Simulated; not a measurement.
# Barrier materials for tunnel junctions

For a tunnel junction or a leaky gate film, the slowest evanescent state at the electrodes' Fermi level sets the resistance.

The yardstick is MgO. The Fermi level is put at mid-gap. Of the planes computed for each crystal, the one with the slowest decay is listed. Wanted: the thickness for 8 decades of attenuation, and how many decades a 2.0 nm film gains over the reference.

### Data

Methods, by column: plane, in the cell as filed, gap, decay constant k, slowest state: r²SCAN, complex band structure, on cells taken as filed or relaxed beforehand.

Definitions used: decades per nm = 2k × 10 Å/ln 10 = 8.686 k; thickness = 8/(decades per nm); extra decades of a 2.0 nm film = 2.0 × (row − reference).

| crystal | plane, in the cell as filed | gap on the mesh (eV) | k at mid-gap (1/Å) | planes computed | slowest state | decades per nm | thickness (nm) | decades beyond the reference |
|---|---|---|---|---|---|---|---|---|
| LaGaO3 (R-3c, hR10) | (001) | 4.06 | 0.328 | 2 | at Γ | 2.849 | 2.81 | −0.6 |
| CdCO3 (R-3c, hR10) | (110) | 3.45 | 0.361 | 2 | at Γ | 3.136 | 2.55 | 0.0 |
| MgO (rock salt), reference | (111) | 5.76 | 0.362 | 3 | at Γ | 3.144 | 2.54 | 0.0 |
| AlBO3 (R-3c, hR10) | (100) | 6.74 | 0.446 | 1 | at Γ | 3.874 | 2.07 | 1.5 |

Whether these are the forms stable at ambient conditions was not checked: LaGaO3 (R-3c, hR10); CdCO3 (R-3c, hR10); AlBO3 (R-3c, hR10). Cells under pressure at the level used (negative: too large): LaGaO3 (R-3c, hR10) −5 GPa, AlBO3 (R-3c, hR10) −7 GPa. Spin–orbit coupling is left out unless named; no shift is given for LaGaO3 (R-3c, hR10), CdCO3 (R-3c, hR10).

### Worked example

For LaGaO3 (R-3c, hR10), step by step:

1. decades per nm: 8.686 × 0.328 = 2.849
2. thickness: 8/2.849 = 2.81 nm
3. decades beyond the reference: 2.0 × (2.849 − 3.144) = −0.6

The steps for MgO:

- decades per nm: 8.686 × 0.362 = 3.144
- thickness: 8/3.144 = 2.54 nm

### Result

In order of decades per nm, highest first: AlBO3 (R-3c, hR10) (3.874 ± 0.23), MgO (3.144 ± 0.19) ≈ CdCO3 (R-3c, hR10) (3.136 ± 0.19), LaGaO3 (R-3c, hR10) (2.849 ± 0.17). The ± follows from allowances picked for this note (decay constant k 6 %), carried to first order and added in quadrature; ≈ joins neighbours closer than their two ± added in quadrature. On this figure 1 of 3 candidates do clearly better than the reference.

### Caveats

The gaps are the functional's own, as a rule smaller than measured ones, and k shrinks with them; planes not computed could decay more slowly; interface matching and symmetry filtering by the electrodes are not included. Where several phases of a formula are at hand, those over 0.1 eV/atom above the lowest were not drawn (by r²SCAN where it compared them, else by the largest value; a layered or molecular lowest phase counts only with a dispersion term); other phases could lie lower still. Crystals of Pb, Bi, Tl or Hg, those whose gap spin–orbit coupling moves by over 0.3 eV, and those of Te, I or Sb with no such test at hand were not drawn. The rows are a sample and no shortlist: familiar crystals first, some related and some not, whatever their agreement with measurement; tables with many equal figures were not kept. Limits of the draw: gap over 1 eV, no layered crystals, primitive or conventional cells alone; no unfamiliar magnets, and cubic perovskites only if shown or known to be stable. As a rule kept out of such tables: 4f compounds, open-shell compounds run without a Hubbard term, cells found unstable in the tests at hand, cells close to a higher symmetry, and runs set to a pressure or over 12 % in volume from the crystal's fullest run.
